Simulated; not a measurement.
The relaxed structure here is a generated cell of Hf: the first start was made by placing the elements on the sites of a structure type, and the end was not matched to a known phase here, so it may be hypothetical. Known forms of Hf include space group No. 194.

A relaxed structure of Hf. Calculation: r2SCAN (plane waves to 500 eV, PAW, scalar-relativistic).

```xyz
1
Lattice="0.0000 2.2390 2.2390 2.2390 0.0000 2.2390 2.2390 2.2390 0.0000" Properties=species:S:1:pos:R:3 pbc="T T T"
Hf     0.0000     0.0000     0.0000
```

**Question.** Find the space group and the Wyckoff positions (tolerance 0.01 Å).

**Answer.** Space group Fm-3m (No. 225); a = b = c = 4.4780 Å, α = β = γ = 90.00°

| atom | site | symmetry | x | y | z |
|---|---|---|---|---|---|
| Hf | 4a | m-3m | 0.0000 | 0.0000 | 0.0000 |

This is the fcc (Cu type).

**Question.** Give the shortest distances between elements (the closest pairs, up to four, under 3.6 Å).

**Answer.** Hf–Hf 3.17 Å.

The volume per atom is 22.45 Å³ and the band gap is no gap (metallic). The density of states at the Fermi level is about 1.3 states/eV/atom (0.05 eV Fermi–Dirac broadening, 18×18×18 k-mesh).

No spin polarisation in the result.

The run could not lose the symmetry of its start: the end is stationary, and may be a saddle point rather than a minimum.
